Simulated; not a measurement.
A run. Input:

Input:
```yaml
crystal:
  lattice:
    - [4.0016621646, 0.0, 0.0]
    - [-2.0008310823, 3.4655410919, 0.0]
    - [0.0, 0.0, 3.8132829219]
  atoms:
    - { symbol: Yb, position: [0.0, 0.0, 0.0] }
    - { symbol: Si, position: [0.6666666667, 0.3333333333, 0.5] }
    - { symbol: Si, position: [0.3333333333, 0.6666666667, 0.5] }
kpoints:
  mp_grid: { grid: [25, 25, 22] }
hamiltonian:
  xc: pbesol
  pseudopotentials: { kind: paw }
scf:
  occupations: { method: fermi_dirac, width: 0.1 }
elastic: { mode: relaxed_ion, stencil: two_point, amplitude: 0.005, f_tol: 0.0005 }
```

Output (shortened):

```
Pseudopotential: Yb, paw, valence charge 24
Pseudopotential: Si, paw, valence charge 4
Functional definition: PBEsol
Crystal: 3 atoms, lattice volume = 52.882 Å³
Basis set: ecut = 420 eV, 1021 PW (Γ), exchange–correlation on 54×54×54 points (8 copies of the dense FFT grid, shifted against one another)
Bands: 20, of which v1, the nominal top of the filled ones, is band 16 counted from 1 (15 counted from 0)
Symmetry: 24 space group operations
Space group: P6/mmm (ITA 191), of the structure as read, at distance tolerance 3.8e-5 Å
k-points: 780 of 13750
the search or the solves at the SCF's close seem to have found levels that the self-consistency loop had missed (the run counts 1) …
SCF 1 converged in 13 iterations: F = -14921.221062 eV  dr2 = 2.68e-15
Crystal: 3 atoms, lattice volume = 52.618 Å³
Symmetry: 8 space group operations
k-points: 2028 of 13750
SCF 2 converged in 14 iterations: F = -14921.219818 eV  dr2 = 3.74e-14
relax step   1: F+E_penalty+E_count = -14921.21981791 eV  Δ(F+E_penalty+E_count) = +0.000e0 eV  max|allowed force component| = 4.518e-2 eV/Å  Δτ_max = 0.0000 Å  (14 SCF iters, accepted)
Crystal: 3 atoms, lattice volume = 52.618 Å³
SCF 3 converged in 9 iterations: F = -14921.219888 eV  dr2 = 2.65e-15
relax step   2: F+E_penalty+E_count = -14921.21988794 eV  Δ(F+E_penalty+E_count) = -7.003e-5 eV  max|allowed force component| = 2.281e-2 eV/Å  Δτ_max = 0.0010 Å  (9 SCF iters, accepted)
Crystal: 3 atoms, lattice volume = 52.618 Å³
SCF 4 converged in 9 iterations: F = -14921.219912 eV  dr2 = 2.48e-15
relax step   3: F+E_penalty+E_count = -14921.21991178 eV  Δ(F+E_penalty+E_count) = -2.383e-5 eV  max|allowed force component| = 1.183e-4 eV/Å  Δτ_max = 0.0010 Å  (9 SCF iters, accepted)
Crystal: 3 atoms, lattice volume = 52.618 Å³
SCF 5 converged in 14 iterations: F = -14921.219912 eV  dr2 = 5.71e-19
Crystal: 3 atoms, lattice volume = 53.147 Å³
Basis set: ecut = 420 eV, 1029 PW (Γ), exchange–correlation on 54×54×54 points (8 copies of the dense FFT grid, shifted against one another)
SCF 6 converged in 15 iterations: F = -14921.220824 eV  dr2 = 5.19e-14
relax step   1: F+E_penalty+E_count = -14921.22082359 eV  Δ(F+E_penalty+E_count) = +0.000e0 eV  max|allowed force component| = 4.324e-2 eV/Å  Δτ_max = 0.0000 Å  (15 SCF iters, accepted)
Crystal: 3 atoms, lattice volume = 53.147 Å³
SCF 7 converged in 9 iterations: F = -14921.220913 eV  dr2 = 9.46e-15
relax step   2: F+E_penalty+E_count = -14921.22091260 eV  Δ(F+E_penalty+E_count) = -8.901e-5 eV  max|allowed force component| = 1.798e-3 eV/Å  Δτ_max = 0.0020 Å  (9 SCF iters, accepted)
Crystal: 3 atoms, lattice volume = 53.147 Å³
SCF 8 converged in 8 iterations: F = -14921.220913 eV  dr2 = 1.60e-14
relax step   3: F+E_penalty+E_count = -14921.22091276 eV  Δ(F+E_penalty+E_count) = -1.552e-7 eV  max|allowed force component| = 9.425e-6 eV/Å  Δτ_max = 0.0001 Å  (8 SCF iters, accepted)
Crystal: 3 atoms, lattice volume = 53.147 Å³
SCF 9 converged in 14 iterations: F = -14921.220913 eV  dr2 = 3.57e-18
Crystal: 3 atoms, lattice volume = 52.618 Å³
SCF 10 converged in 12 iterations: F = -14921.220191 eV  dr2 = 9.23e-16
Crystal: 3 atoms, lattice volume = 53.147 Å³
Basis set: ecut = 420 eV, 1057 PW (Γ), exchange–correlation on 54×54×54 points (8 copies of the dense FFT grid, shifted against one another)
SCF 11 converged in 8 iterations: F = -14921.221014 eV  dr2 = 1.15e-14
Crystal: 3 atoms, lattice volume = 52.882 Å³
Symmetry: 4 space group operations
k-points: 3588 of 13750
SCF 12 converged in 12 iterations: F = -14921.220774 eV  dr2 = 1.73e-14
relax step   1: F+E_penalty+E_count = -14921.22077363 eV  Δ(F+E_penalty+E_count) = +0.000e0 eV  max|allowed force component| = 2.348e-4 eV/Å  Δτ_max = 0.0000 Å  (12 SCF iters, accepted)
Crystal: 3 atoms, lattice volume = 52.882 Å³
SCF 13 converged in 14 iterations: F = -14921.220774 eV  dr2 = 6.53e-19
Crystal: 3 atoms, lattice volume = 52.882 Å³
SCF 14 converged in 12 iterations: F = -14921.220774 eV  dr2 = 1.73e-14
relax step   1: F+E_penalty+E_count = -14921.22077363 eV  Δ(F+E_penalty+E_count) = +0.000e0 eV  max|allowed force component| = 2.348e-4 eV/Å  Δτ_max = 0.0000 Å  (12 SCF iters, accepted)
Crystal: 3 atoms, lattice volume = 52.882 Å³
SCF 15 converged in 14 iterations: F = -14921.220774 eV  dr2 = 5.45e-19
SCF converged after 13 iterations
Free energy (F): -14921.221062 eV
Harris-Foulkes:  -14921.221062 eV  (|F-HF|=7.28e-12)
Internal energy: -14921.168362 eV  (E = F + TS)
E sigma→0 (E₀):  -14921.194712 eV
Entropy (-TS):   -0.052700 eV (-17.567 meV/atom)
Fermi energy:    13.072743 eV
--- Per-component energies (eV) ---
  E_band       = 110.071195
  E_kinetic    = 450.116604
  E_local      = -6412.409259  (includes V_loc(G=0)·N_el)
  E_nonlocal   = 588.811491
  E_hartree    = 2832.443802
  E_xc         = -278.480491
  E_vxc        = -305.747832  (∫ρ·V_xc dr)
  E_paw        = -8225.351924  (= ΣΔE_a)
  E_vpaw       = 124.412576  (= ΣTr[D̂ρ^β])
  E_aug_tail   = 0.000013  (compensation charges beyond the density's cutoff)
  E_ewald      = -3877.490913
  E_core_change = 1.192315  (= ΣΔE_core)
  E_smearing   = -0.052700  (= −TS)
  E_closure    = 0.000000  (closes the sum)
  Σ components = -14921.221062   (vs F -14921.221062, Δ=0.00e0)
--- Forces (eV/Å), atoms counted from 1 ---
  atom   1  Yb     0.00000000     0.00000000     0.00000000
  atom   2  Si     0.00000000     0.00000000     0.00000000
  atom   3  Si     0.00000000     0.00000000     0.00000000
  max |Σ_I F_I| component: 1.85e-17 eV/Å
--- Stress (GPa, compression-positive) ---
        0.293832       0.000000       0.000000
        0.000000       0.293832       0.000000
        0.000000       0.000000       0.247097
  P = ⅓ Tr σ = 0.2783 GPa (2.783 kbar)
--- Band table (eV; the first three rows and the last of 780) ---
  k-point 0: bands = ["-38.3191", "-10.6386", "-10.5584", "-10.5584", "0.6166", "9.7108", "9.7108", "11.0605", "11.6551", "12.1871", "12.1871", "12.2086", "12.3068", "12.3068", "12.4659", "12.6914", "13.0676", "14.5766", "14.5766", "17.2360"]
  k-point 1: bands = ["-38.3191", "-10.6432", "-10.5580", "-10.5580", "0.6374", "9.7228", "9.7228", "10.8316", "11.6668", "12.1875", "12.1875", "12.2673", "12.3091", "12.3091", "12.4659", "12.8474", "13.0709", "14.4868", "14.4868", "17.3640"]
  k-point 2: bands = ["-38.3188", "-10.6563", "-10.5568", "-10.5568", "0.6989", "9.7581", "9.7581", "10.3497", "11.7010", "12.1886", "12.1886", "12.3129", "12.3160", "12.3160", "12.4659", "13.0811", "13.2463", "14.2600", "14.2600", "17.7055"]
  k-point 779: bands = ["-38.3104", "-10.7907", "-10.6481", "-10.6360", "3.9832", "4.2984", "8.1453", "10.1623", "10.3046", "12.3085", "12.3111", "12.3371", "12.3553", "12.3842", "12.3860", "12.4390", "14.3230", "16.2419", "16.7361", "17.7600"]
--- Elastic constants: 3 strain directions × 2 members + reference (group order 24) ---
  dense FFT box of the reference and of every strained cell: 27×27×27
  strains applied: 11, 33, 23; error gains …
  C = ∂σ_k/∂η_j (tension-positive GPa; Voigt order 11 22 33 23 13 12):
       157.523    110.293     33.988      0.000      0.000      0.000
       110.293    157.523     33.988      0.000      0.000      0.000
        33.933     33.933    111.376      0.000      0.000      0.000
         0.000      0.000      0.000     69.777      0.000      0.000
         0.000      0.000      0.000      0.000     69.777      0.000
         0.000      0.000      0.000      0.000      0.000     23.615
  reference stress σ⁰ (GPa):     -0.294     -0.294     -0.247      0.000      0.000      0.000
  moduli (Voigt/Reuss/Hill, GPa): K = 86.98/77.59/82.28   G = 49.18/37.79/43.48   E = 110.91   ν = 0.275
  mechanically stable: yes (min eigenvalue of sym C = 23.61 GPa)
  strain η (Voigt 11):  stress-route row diagonal C_11 = 157.52 GPa, energy-path curvature d²(F+E_count+ΔE)/dδ²/Ω₀ = 157.46 GPa
         δ    σ_11 (GPa)             F (eV)   n_scf  n_hpsi   n_pw
    -5.000e-3      -1.1095      -14921.2199118      14  971777   1056   relax 3 steps, max|allowed force component| 1.18e-4 eV/Å
     5.000e-3       0.4658      -14921.2209128      14  972089   1062   relax 3 steps, max|allowed force component| 9.43e-6 eV/Å
  strain η (Voigt 33):  stress-route row diagonal C_33 = 111.38 GPa, energy-path curvature d²(F+E_count+ΔE)/dδ²/Ω₀ = 111.37 GPa
         δ    σ_33 (GPa)             F (eV)   n_scf  n_hpsi   n_pw
    -5.000e-3      -0.8121      -14921.2201909      12  464644   1056   relax 0 steps, max|allowed force component| 3.33e-16 eV/Å
     5.000e-3       0.3016      -14921.2210145       8  320979   1062   relax 0 steps, max|allowed force component| 3.08e-16 eV/Å
  strain η (Voigt 23):  stress-route row diagonal C_44 = 69.78 GPa, energy-path curvature d²(F+E_count+ΔE)/dδ²/Ω₀ = 69.91 GPa
         δ    σ_23 (GPa)             F (eV)   n_scf  n_hpsi   n_pw
    -5.000e-3      -0.3489      -14921.2207736      14  1720321   1059   relax 1 steps, max|allowed force component| 2.35e-4 eV/Å
     5.000e-3       0.3489      -14921.2207736      14  1720245   1059   relax 1 steps, max|allowed force component| 2.35e-4 eV/Å
```

Cost: about 50 core-minutes (a rough figure) on shared cores.

The first step of the workflow began from a Materials Project structure, measured or hypothetical; the Crystallography Open Database files this formula in space group No. 191, but the cells were not matched. Its standing as an ambient phase is unchecked. The cell was relaxed with PBEsol under the symmetry of its start; of distortions, only those at the zone centre were tested. No spin polarisation was allowed. The 4f shell is in the valence. No Hubbard U is applied. As this level gives no gap, shear constants depend on the k-mesh and smearing (Fermi–Dirac, 0.1 eV here). Spin–orbit coupling is left out wherever it is not named.

Potentials: the later of the program's two PAW sets.

The program is a plane-wave DFT code.
